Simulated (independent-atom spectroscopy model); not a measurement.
## Angle-resolved photoemission from 3.1 nm HfN on Si

Calculated: angle-resolved photoelectron peak ratio of a uniform film on a substrate, with effective attenuation lengths from TPP-2M inelastic mean free paths (nominal band gaps) corrected for elastic scattering by the single-scattering albedo, Dirac-Hartree-Slater cross sections, magic-angle geometry in the dipole approximation. Angles are from the surface normal. Film HfN (12.57 g/cm³) on Si (2.33 g/cm³), photon energy 1486.7 eV, peaks Hf 4d5/2 (film) and Si 2s (substrate).

Attenuation lengths: 1.53 nm for the film peak in the film, 1.58 nm for the substrate peak in the film and 2.75 nm in the substrate.

The ratio is R = R∞·[1 − exp(−d/(L_f cos θ))]/exp(−d/(L_s cos θ)), with L_f and L_s the first two lengths and R∞ = 4.043 the ratio of the bulk signals, which holds the third.

```
emission angle (°)  film/substrate ratio
                 0                  24.8
                10                  25.7
                20                  28.7
                30                  35.0
                40                  48.3
                45                  60.7
                50                  81.2
                55                   119
```
